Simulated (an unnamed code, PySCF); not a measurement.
# Data sheet of IZn+ (SMILES [Zn+][I])

| quantity | value | level | conditions |
|---|---|---|---|
| highest occupied level | -13.11 eV | B3LYP/def2-TZVPD, PySCF | [1] |
| highest occupied level | -14.55 eV | CAM-B3LYP/def2-TZVPD, PySCF | [1] |
| highest occupied level | -12.24 eV | PBE/def2-TZVPD, PySCF | [2] |
| highest occupied level | -13.21 eV | PBE0/def2-TZVPD, PySCF | [2] |
| highest occupied level | -15.37 eV | ωB97X/def2-TZVPD, PySCF | [2] |
| mean static polarisability | 51.5 bohr³ | B3LYP/def2-TZVPD, PySCF | [1] |
| mean static polarisability | 51.0 bohr³ | CAM-B3LYP/def2-TZVPD, PySCF | [1] |
| mean static polarisability | 52.7 bohr³ | PBE/def2-TZVPD, PySCF | [2] |
| mean static polarisability | 51.9 bohr³ | PBE0/def2-TZVPD, PySCF | [2] |
| mean static polarisability | 52.7 bohr³ | ωB97X/def2-TZVPD, PySCF | [2] |
| orbital gap | 2.49 eV | B3LYP/def2-TZVPD, PySCF | [1] |
| orbital gap | 5.11 eV | CAM-B3LYP/def2-TZVPD, PySCF | [1] |
| orbital gap | 1.07 eV | PBE/def2-TZVPD, PySCF | [2] |
| orbital gap | 2.91 eV | PBE0/def2-TZVPD, PySCF | [2] |
| orbital gap | 7.06 eV | ωB97X/def2-TZVPD, PySCF | [2] |
| vertical electron affinity (to the doublet; negative means unbound) | 8.28 eV | CCSD(T)/CBS(def2-TZVPPD,def2-QZVPPD), the unnamed code | [3] |
| vertical ionisation energy (to the doublet) | 15.57 eV | CCSD(T)/CBS(def2-TZVPPD,def2-QZVPPD), the unnamed code | [3] |

[1] gas phase, geometry r2SCAN-D4/def2-TZVP. [2] gas phase, geometry B3LYP-D3(BJ)/def2-TZVP. [3] geometry B3LYP-D3(BJ)/def2-TZVP (unnamed code). Frozen core, no spin-orbit coupling.

Levels differ between rows, so values are not all on one footing.
